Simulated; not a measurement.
TePt (CsCl type, Pm-3m) is relaxed with PBEsol (plane waves, PAW). What lattice parameters of the conventional cell result?

a = 3.392 Å.

Is it a metal or does it have a gap at this level?

No gap at this level.

The start of the workflow was typed in or built on a structure type; neither database checked (COD, Materials Project) lists it. COD files the formula under space group No. 166, 194. Its standing as an ambient phase is unchecked. The cell was relaxed with PBEsol under the symmetry of its start; its stability against distortions is not shown here. The run is not spin-polarised. Scalar-relativistic: spin–orbit coupling is off unless named, which matters more the heavier the elements.

Potentials: the earlier of the program's two PAW sets. The files were generated under PBE; for other functionals the program regenerates the frozen cores, and for LDA and PBEsol the local potential too.
